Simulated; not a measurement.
Input file for the program:

Input:
```yaml
crystal:
  lattice:
    - [3.2026668159, 0.0, 0.0]
    - [-1.601333408, 2.7735908225, 0.0]
    - [0.0, 0.0, 11.2221272511]
  atoms:
    - { symbol: Ti, position: [0.3333333333, 0.6666666667, 0.4010473654] }
    - { symbol: Ti, position: [0.6666666667, 0.3333333333, 0.5989526346] }
    - { symbol: Ti, position: [0.6666666667, 0.3333333333, 0.9010473654] }
    - { symbol: Ti, position: [0.3333333333, 0.6666666667, 0.0989526346] }
    - { symbol: C, position: [0.0, 0.0, 0.5] }
    - { symbol: C, position: [0.0, 0.0, 0.0] }
    - { symbol: S, position: [0.6666666667, 0.3333333333, 0.25] }
    - { symbol: S, position: [0.3333333333, 0.6666666667, 0.75] }
kpoints:
  mp_grid: { grid: [15, 15, 4] }
hamiltonian:
  xc: r2scan
  pseudopotentials: { kind: paw }
scf:
  occupations: { method: gaussian, width: 0.05 }
relax:
  f_tol: 0.01
  max_steps: 60
  cell: { stress_tol: 0.015 }
output: { eigenvalues: true }
```

Output (shortened):

```
Pseudopotential: Ti, paw, valence charge 12
Pseudopotential: C, paw, valence charge 4
Pseudopotential: S, paw, valence charge 6
Functional definition: r2SCAN
Crystal: 8 atoms, lattice volume = 99.685 Å³
Basis set: ecut = 500 eV, 2531 PW (Γ), exchange–correlation on 96×96×360 points (64 copies of the dense FFT grid, shifted against one another)
Bands: 42, of which v1, the nominal top of the filled ones, is band 34 counted from 1 (33 counted from 0)
Symmetry: 24 space group operations
Space group: P63/mmc (ITA 194), of the structure as read, at distance tolerance 4.6e-5 Å
k-points: 81 of 900
SCF iter   1: F=—  HF=-12343.719045 eV  |F-HF|=—  |Δ(HF+E_count)|=         —  Δρ=1.43e-2  dr2=2.14e-1  dr2_τ=3.13e-1  ethr=1.77e-3  ⟨swp⟩=5.6  Hψ=13413  notcnv=0  defer=3
preconditioner: auto → Kerker (q_TF=auto, 2.560 Å⁻¹)
SCF iter   2: F=—  HF=-12343.925944 eV  |F-HF|=—  |Δ(HF+E_count)|=   2.07e-1  Δρ=4.59e-3  dr2=1.33e-2  dr2_τ=3.53e-3  ethr=3.15e-4  ⟨swp⟩=2.9  Hψ=7198  notcnv=0  defer=191
SCF iter   3: F=—  HF=-12343.928877 eV  |F-HF|=—  |Δ(HF+E_count)|=   2.93e-3  Δρ=2.52e-3  dr2=3.33e-3  dr2_τ=3.08e-4  ethr=1.95e-5  ⟨swp⟩=2.0  Hψ=3980  notcnv=0  defer=191
SCF iter   4: F=—  HF=-12343.930871 eV  |F-HF|=—  |Δ(HF+E_count)|=   1.99e-3  Δρ=5.66e-4  dr2=3.81e-4  dr2_τ=1.29e-5  ethr=4.89e-6  ⟨swp⟩=2.4  Hψ=5215  notcnv=0  defer=191
SCF iter   5: F=—  HF=-12343.930938 eV  |F-HF|=—  |Δ(HF+E_count)|=   6.65e-5  Δρ=1.32e-4  dr2=2.62e-5  dr2_τ=1.17e-6  ethr=5.60e-7  ⟨swp⟩=2.0  Hψ=4517  notcnv=0  defer=191
SCF iter   6: F=—  HF=-12343.930959 eV  |F-HF|=—  |Δ(HF+E_count)|=   2.14e-5  Δρ=4.73e-5  dr2=3.46e-6  dr2_τ=8.70e-8  ethr=3.85e-8  ⟨swp⟩=2.0  Hψ=4712  notcnv=0  defer=191
SCF iter   7: F=—  HF=-12343.930961 eV  |F-HF|=—  |Δ(HF+E_count)|=   1.71e-6  Δρ=1.34e-5  dr2=4.01e-7  dr2_τ=7.46e-9  ethr=5.09e-9  ⟨swp⟩=2.0  Hψ=4675  notcnv=0  defer=191
SCF iter   8: F=-12343.930961 eV  HF=-12343.930961 eV  |F-HF|=4.82e-9  |Δ(HF+E_count)|=   3.41e-8  Δρ=3.15e-6  dr2=1.17e-8  dr2_τ=3.86e-10  ethr=1.47e-10  ⟨swp⟩=10.2  Hψ=13474  notcnv=0
SCF 1 converged in 8 iterations: F = -12343.930961 eV  dr2 = 1.17e-8
relax step   1: F+E_penalty+E_count = -12343.93096105 eV  Δ(F+E_penalty+E_count) = +0.000e0 eV  max|allowed force component| = 2.455e-2 eV/Å  Δτ_max = 0.0000 Å  P = -0.008 GPa  Ω = 99.685 Å³  (8 SCF iters, dr2 threshold 1.00e-7 eV, accepted)
Crystal: 8 atoms, lattice volume = 99.661 Å³
iter 1 solved again at ethr=1.70e-7 eV; its pass at ethr=3.10e-3 eV (dr2=1.16e-4 eV) is discarded
SCF iter   1: F=—  HF=-12343.930787 eV  |F-HF|=—  |Δ(HF+E_count)|=         —  Δρ=1.90e-4  dr2=8.92e-5  dr2_τ=4.33e-4  ethr=1.70e-7  ⟨swp⟩=2.7  Hψ=16389  notcnv=0
preconditioner: auto → Kerker (q_TF=auto, 2.560 Å⁻¹)
SCF iter   2: F=—  HF=-12343.930998 eV  |F-HF|=—  |Δ(HF+E_count)|=   2.11e-4  Δρ=1.02e-4  dr2=3.34e-5  dr2_τ=4.58e-7  ethr=1.31e-7  ⟨swp⟩=2.0  Hψ=5812  notcnv=0
SCF iter   3: F=—  HF=-12343.930984 eV  |F-HF|=—  |Δ(HF+E_count)|=   1.39e-5  Δρ=4.38e-5  dr2=2.91e-6  dr2_τ=1.89e-7  ethr=4.91e-8  ⟨swp⟩=2.0  Hψ=4503  notcnv=0
SCF iter   4: F=—  HF=-12343.930984 eV  |F-HF|=—  |Δ(HF+E_count)|=   4.89e-7  Δρ=2.14e-5  dr2=1.02e-6  dr2_τ=2.05e-8  ethr=4.28e-9  ⟨swp⟩=2.2  Hψ=4595  notcnv=0
SCF iter   5: F=—  HF=-12343.930984 eV  |F-HF|=—  |Δ(HF+E_count)|=   1.16e-7  Δρ=7.67e-6  dr2=5.83e-8  dr2_τ=7.08e-9  ethr=1.51e-9  ⟨swp⟩=2.0  Hψ=4704  notcnv=0
SCF iter   6: F=-12343.930984 eV  HF=-12343.930984 eV  |F-HF|=5.82e-9  |Δ(HF+E_count)|=   5.47e-9  Δρ=3.96e-6  dr2=1.72e-8  dr2_τ=1.19e-9  ethr=5.54e-11  ⟨swp⟩=4.4  Hψ=10838  notcnv=0
SCF 2 converged in 6 iterations: F = -12343.930984 eV  dr2 = 1.72e-8
relax step   2: F+E_penalty+E_count = -12343.93098366 eV  Δ(F+E_penalty+E_count) = -2.262e-5 eV  max|allowed force component| = 9.917e-3 eV/Å  Δτ_max = 0.0013 Å  P = -0.018 GPa  Ω = 99.661 Å³  energy of the carried Pulay correction = +1.015e-5 eV  (6 SCF …
Crystal: 8 atoms, lattice volume = 99.662 Å³
iter 1 solved again at ethr=1.98e-8 eV; its pass at ethr=3.10e-3 eV (dr2=1.35e-5 eV) is discarded
SCF iter   1: F=—  HF=-12343.931003 eV  |F-HF|=—  |Δ(HF+E_count)|=         —  Δρ=7.40e-5  dr2=1.14e-5  dr2_τ=3.12e-5  ethr=1.98e-8  ⟨swp⟩=2.4  Hψ=16860  notcnv=0
preconditioner: auto → Kerker (q_TF=auto, 2.560 Å⁻¹)
SCF iter   2: F=—  HF=-12343.931022 eV  |F-HF|=—  |Δ(HF+E_count)|=   1.91e-5  Δρ=3.82e-5  dr2=3.81e-6  dr2_τ=4.59e-8  ethr=1.68e-8  ⟨swp⟩=2.0  Hψ=5797  notcnv=0
SCF iter   3: F=—  HF=-12343.931022 eV  |F-HF|=—  |Δ(HF+E_count)|=   6.59e-7  Δρ=1.39e-5  dr2=3.67e-7  dr2_τ=1.22e-8  ethr=5.60e-9  ⟨swp⟩=2.0  Hψ=4623  notcnv=0
SCF iter   4: F=—  HF=-12343.931022 eV  |F-HF|=—  |Δ(HF+E_count)|=   5.99e-8  Δρ=6.30e-6  dr2=9.43e-8  dr2_τ=5.16e-9  ethr=5.39e-10  ⟨swp⟩=2.0  Hψ=4702  notcnv=0
SCF iter   5: F=-12343.931022 eV  HF=-12343.931022 eV  |F-HF|=1.12e-8  |Δ(HF+E_count)|=   5.52e-9  Δρ=3.84e-6  dr2=1.95e-8  dr2_τ=1.69e-9  ethr=9.08e-11  ⟨swp⟩=4.1  Hψ=10657  notcnv=0
SCF 3 converged in 5 iterations: F = -12343.931022 eV  dr2 = 1.95e-8
relax step   3: F+E_penalty+E_count = -12343.93102172 eV  Δ(F+E_penalty+E_count) = -3.806e-5 eV  max|allowed force component| = 1.772e-3 eV/Å  Δτ_max = 0.0002 Å  P = -0.002 GPa  Ω = 99.662 Å³  energy of the carried Pulay correction = +1.008e-5 eV  (5 SCF …
Crystal: 8 atoms, lattice volume = 99.662 Å³
iter 1 solved again at ethr=1.99e-8 eV; its pass at ethr=3.10e-3 eV (dr2=1.35e-5 eV) is discarded
SCF iter   1: F=—  HF=-12343.931010 eV  |F-HF|=—  |Δ(HF+E_count)|=         —  Δρ=3.81e-6  dr2=1.92e-8  dr2_τ=2.03e-9  ethr=1.99e-8  ⟨swp⟩=3.8  Hψ=22209  notcnv=0
preconditioner: auto → Kerker (q_TF=auto, 2.560 Å⁻¹)
SCF iter   2: F=—  HF=-12343.931012 eV  |F-HF|=—  |Δ(HF+E_count)|=   1.06e-6  Δρ=1.69e-6  dr2=5.31e-9  dr2_τ=2.67e-10  ethr=2.83e-11  ⟨swp⟩=2.5  Hψ=6112  notcnv=0
SCF iter   3: F=—  HF=-12343.931012 eV  |F-HF|=—  |Δ(HF+E_count)|=  6.00e-10  Δρ=1.03e-6  dr2=2.63e-9  dr2_τ=4.17e-11  ethr=7.81e-12  ⟨swp⟩=1.0  Hψ=3402  notcnv=0
SCF iter   4: F=—  HF=-12343.931012 eV  |F-HF|=—  |Δ(HF+E_count)|=  1.82e-10  Δρ=2.22e-7  dr2=6.47e-11  dr2_τ=2.75e-12  ethr=3.86e-12  ⟨swp⟩=2.0  Hψ=4865  notcnv=0
SCF iter   5: F=-12343.931012 eV  HF=-12343.931012 eV  |F-HF|=3.64e-12  |Δ(HF+E_count)|=    0.00e0  Δρ=4.40e-8  dr2=1.69e-12  dr2_τ=1.72e-13  ethr=1.00e-12  ⟨swp⟩=5.5  Hψ=15392  notcnv=0
SCF 4 converged in 5 iterations: F = -12343.931012 eV  dr2 = 1.69e-12
relax step   4: F+E_penalty+E_count = -12343.93101154 eV  Δ(F+E_penalty+E_count) = +1.017e-5 eV  max|allowed force component| = 1.763e-3 eV/Å  Δτ_max = 0.0000 Å  P = -0.002 GPa  Ω = 99.662 Å³  stress off target by 1.39e-2 GPa  SCF on the basis re-selected at …
basis re-selected at this cell: Δ(F+E_penalty+E_count) = +1.017e-5 eV, ΔP =  0.000 GPa vs the last step
the relaxation is at rest under the 24 symmetry operations that the run kept from its start: a minimum is not shown …
SCF converged after 5 iterations
Stability not checked: this state was not tested for a lower state beside it, because too few of the mixer's solves of this state at the end of the SCF gave a …
Free energy (F): -12343.931012 eV
Harris-Foulkes:  -12343.931012 eV  (|F-HF|=3.64e-12)
Internal energy: -12343.928892 eV  (E = F + TS)
E sigma→0 (E₀):  -12343.929952 eV
Entropy (-TS):   -0.002120 eV (-0.265 meV/atom)
Fermi energy:    14.508825 eV
--- Per-component energies (eV) ---
  E_band       = -544.393307
  E_kinetic    = 1494.507662
  E_local      = -3615.526890  (includes V_loc(G=0)·N_el)
  E_nonlocal   = 132.725641
  E_hartree    = 1497.960890
  E_xc         = -659.604791
  E_vxc        = -863.562544  (∫ρ·V_xc dr)
  E_paw        = -5645.328016  (= ΣΔE_a)
  E_vpaw       = -740.404041  (= ΣTr[D̂ρ^β])
  E_aug_tail   = 0.000372  (compensation charges beyond the density's cutoff)
  E_vtau       = 51.944703  (kinetic-family band-sum trace: ∫τ·v_τ [+ j·A + Jᵃ·Aᵃ] dr)
  E_ewald      = -5547.380850
  E_core_change = -1.282910  (= ΣΔE_core)
  E_smearing   = -0.002120  (= −TS)
  E_closure    = 0.000000  (closes the sum)
  Σ components = -12343.931012   (vs F -12343.931012, Δ=0.00e0)
  [band-id]    e_kinetic+e_local+e_nonlocal+2·e_hartree+e_vxc+e_vpaw+e_augmentation_tail+e_vtau = -544.393317   (vs E_band -544.393307, Δ=-1.03e-5)
--- Forces (eV/Å), atoms counted from 1 ---
  atom   1  Ti     0.00000000     0.00000000     0.00176296
  atom   2  Ti     0.00000000     0.00000000    -0.00176296
  atom   3  Ti     0.00000000     0.00000000     0.00176296
  atom   4  Ti     0.00000000     0.00000000    -0.00176296
  atom   5  C      0.00000000     0.00000000     0.00000000
  atom   6  C      0.00000000     0.00000000     0.00000000
  atom   7  S      0.00000000     0.00000000     0.00000000
  atom   8  S      0.00000000     0.00000000     0.00000000
  max |Σ_I F_I| component: 6.01e-17 eV/Å
--- Stress (GPa, compression-positive) ---
       -0.009562       0.000000       0.000000
        0.000000      -0.009562       0.000000
        0.000000       0.000000       0.013910
  P = ⅓ Tr σ = -0.0017 GPa (-0.017 kbar)
--- Band table (eV; the first three rows and the last of 81) ---
  k-point 0: bands = ["-45.2144", "-45.2106", "-45.1433", "-45.1394", "-20.6819", "-20.6202", "-20.3323", "-20.2974", "-20.2974", "-20.2926", "-20.2926", "-20.2669", "-20.2373", "-20.2373", "-20.2324", "-20.2324", "-1.7117", "-1.5067", "2.0334", "2.7298", …
  k-point 1: bands = ["-45.2139", "-45.2111", "-45.1427", "-45.1399", "-20.6741", "-20.6309", "-20.3211", "-20.2967", "-20.2967", "-20.2934", "-20.2934", "-20.2752", "-20.2365", "-20.2365", "-20.2331", "-20.2331", "-1.6841", "-1.5394", "2.1272", "2.6166", …
  k-point 2: bands = ["-45.2125", "-45.2125", "-45.1413", "-45.1413", "-20.6539", "-20.6539", "-20.2967", "-20.2967", "-20.2951", "-20.2951", "-20.2951", "-20.2951", "-20.2347", "-20.2347", "-20.2347", "-20.2347", "-1.6142", "-1.6142", "2.3625", "2.3625", …
  k-point 80: bands = ["-45.1462", "-45.1462", "-45.1428", "-45.1428", "-20.5571", "-20.5571", "-20.5402", "-20.5402", "-20.5327", "-20.5327", "-20.3630", "-20.3630", "-20.3155", "-20.3155", "-20.2944", "-20.2944", "0.2849", "0.2849", "3.5606", "3.5606", …
--- Relaxed structure (3 steps of the walk, 3 accepted, 1 SCFs on fresh bases) ---
  F+E_penalty+E_count = -12343.93101154 eV   max|allowed force component| = 1.763e-3 eV/Å   (the final SCF, on the basis selected at the relaxed cell)
  cell:  # Å, volume = 99.6615 Å³
    - [3.202247624781326, 2.8863716875957034e-11, 0.0]
    - [-1.6011238124156597, 2.7732277922545756, 0.0]
    - [0.0, 0.0, 11.222436208342723]
  atoms:
    - { symbol: Ti, position: [0.3333333333333333, 0.6666666666666667, 0.4009559434667531] }
    - { symbol: Ti, position: [0.6666666666666666, 0.33333333333333337, 0.599044056533247] }
    - { symbol: Ti, position: [0.6666666666666666, 0.33333333333333337, 0.9009559434667532] }
    - { symbol: Ti, position: [0.3333333333333333, 0.6666666666666667, 0.09904405653324691] }
    - { symbol: C, position: [0.0, 0.0, 0.5] }
    - { symbol: C, position: [0.0, 0.0, 0.0] }
    - { symbol: S, position: [0.6666666666666666, 0.33333333333333337, 0.25] }
    - { symbol: S, position: [0.3333333333333333, 0.6666666666666667, 0.7500000000000001] }
```

Cost: roughly 4 core-minutes on shared cores.

Space group P6_3/mmc. The workflow started from a Materials Project entry (that database holds measured and hypothetical structures alike); the Crystallography Open Database files this formula in space group No. 194, but the cells were not matched. Whether it is the stable phase at ambient conditions was not checked. Symmetry was held in the r²SCAN relaxation; whether a distortion lowers the energy is not shown. The run is not spin-polarised.

Potentials: the later of the program's two PAW sets.

The program is a plane-wave DFT code.
